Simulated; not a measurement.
Relaxed-ion elastic tensor of MoW (rock salt, Fm-3m) in GPa (Voigt order), DFT-r²SCAN with PAW potentials; density 13.13 g/cm³, 17.70 Å³ per atom.

```csv
,1,2,3,4,5,6
1,490,71.4,71.4,0.0,0.0,0.0
2,71.4,490,71.4,0.0,0.0,0.0
3,71.4,71.4,490,0.0,0.0,0.0
4,0.0,0.0,0.0,-103,0.0,0.0
5,0.0,0.0,0.0,0.0,-103,0.0
6,0.0,0.0,0.0,0.0,0.0,-103
```

**Question.** Is the crystal mechanically stable?

**Answer.** No: the smallest eigenvalue of C is -103 GPa.

The start of the workflow was typed in or built on a structure type; neither database checked (COD, Materials Project) lists it. The cell is hypothetical: Mo and W mix as bcc solid solutions. The cell was relaxed with r²SCAN under the symmetry of its start. At this level the phase is mechanically unstable. No spin polarisation was allowed. Its formation energy is also positive at this level. As this level gives no gap, shear constants depend on the k-mesh and smearing (Fermi–Dirac, 0.1 eV here). Scalar-relativistic: spin–orbit coupling is off unless named, which matters more the heavier the elements.

Potentials: the earlier of the program's two PAW sets. The files were generated under PBE; for other functionals the program regenerates the frozen cores, and for LDA and PBEsol the local potential too.
